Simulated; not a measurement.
Input and command of a calculation (plane waves; scalar-relativistic PAW potentials unless the input names others):

```yaml
crystal:
  lattice:
    - [4.1678415157, 2.406304421, 7.9529088717]
    - [-4.1678415157, 2.406304421, 7.9529088717]
    - [0.0, -4.8126088421, 7.9529088717]
  atoms:
    - { symbol: Kx, position: [0.0709469169, 0.4290530831, 0.75] }
    - { symbol: K, position: [0.75, 0.0709469169, 0.4290530831] }
    - { symbol: K, position: [0.4290530831, 0.75, 0.0709469169] }
    - { symbol: K, position: [0.9290530831, 0.5709469169, 0.25] }
    - { symbol: K, position: [0.25, 0.9290530831, 0.5709469169] }
    - { symbol: K, position: [0.5709469169, 0.25, 0.9290530831] }
    - { symbol: Zn, position: [0.5, 0.5, 0.5] }
    - { symbol: Zn, position: [0.0, 0.0, 0.0] }
basis:
  ecutwfc: 420
kpoints:
  mp_grid: { grid: [6, 6, 6] }
hamiltonian:
  xc: pbe
scf:
  occupations: { method: gaussian, width: 0.1 }
  max_iter: 60
output:
  forces: true
  eigenvalues: true
  stress: true
```

```bash
dft run input.yaml --threads 1 --pin off --max-ram 2560MiB --backend cpu --events-out ev --progress --plain --runs-dir out
```

Will this input run?

The program refuses it, because of an unknown element (crystal.atoms[0].symbol: "K" → "Kx"). With the sound run's settings it is accepted.

Abridged log:
```
Error: YAML parse error: error: line 7 column 17: `Kx` is not an element symbol (H … Og, case-exact)
 --> <input>:7:17
  |
5 |     - [0.0, -4.8126088421, 7.9529088717]
6 |   atoms:
7 |     - { symbol: Kx, position: [0.0709469169, 0.4290530831, 0.75] }
  |                 ^ `Kx` is not an element symbol (H … Og, case-exact)
8 |     - { symbol: K, position: [0.75, 0.0709469169, 0.4290530831] }
9 |     - { symbol: K, position: [0.4290530831, 0.75, 0.0709469169] }
  |
```